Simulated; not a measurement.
BaBrCl in space group Pnma (No. 62; Ba on 4c, Br on 4c, Cl on 4c) under volume change, r²SCAN (plane waves, PAW), shape and atoms relaxed at each volume.

```tsv
V (Å³/atom)	E − E(relaxed) (meV/atom)	P (GPa)	gap on the k-mesh (eV)
28.752	31.8	3.92	4.86
29.700	13.3	2.38	4.91
30.648	3.1	1.09	4.94
31.596	0.0	0.00	4.97
32.544	2.8	-0.92	5.00
33.492	10.6	-1.70	5.01
34.440	22.5	-2.33	5.03
```

Q: What does a third-order Birch–Murnaghan fit give for V₀, B₀ and B′?

A: V₀ = 31.59 Å³/atom, B₀ = 33.2 GPa, B′ = 4.7.

Q: How does the gap respond to pressure near equilibrium?

A: dE_g/d ln V ≈ 0.9 eV, so dE_g/dP = −(dE_g/d ln V)/B₀ ≈ -27 meV/GPa (for the gap sampled on this mesh).

The first step of the workflow began from a Materials Project structure, measured or hypothetical; the Crystallography Open Database copy checked does not list it. Its standing as an ambient phase is unchecked. The r²SCAN relaxation kept the symmetry of its start; whether a distortion lowers the energy is not shown. Spin–orbit coupling is left out wherever it is not named.

Potentials: the later of the program's two PAW sets.
